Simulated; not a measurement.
Crystals of one structure type (fcc (Cu type)) and one row of the periodic table (late 5d metals), relaxed and computed with an electronic-structure code at the r²SCAN level (PAW).

```csv
crystal,V (Å³/atom),K_Hill (GPa)
Os,14.07,420
Ir,14.21,379
Pt,15.29,272
Au,17.53,?
```

Fit a straight line to ln K against ln V and predict the withheld value.

Least squares on the 3 shown rows: ln K = -4.96 × ln V + (19.130), with a scatter of 2 %. For Au this gives 138. The run itself gave 154, outside the scatter of the shown rows. But Au lies well beyond their range of volumes, and three points fix the slope only loosely, so a miss of this size needs no cause special to Au.

Not the usual ambient phase: Os, fcc (Cu type). All cells were relaxed under the symmetry of their starts (and spin orders); stability against distortions was not tested throughout. Rows with no word on spin ran without spin polarisation. Spin–orbit coupling is left out wherever it is not named.

Potentials: the earlier of the program's two PAW sets.
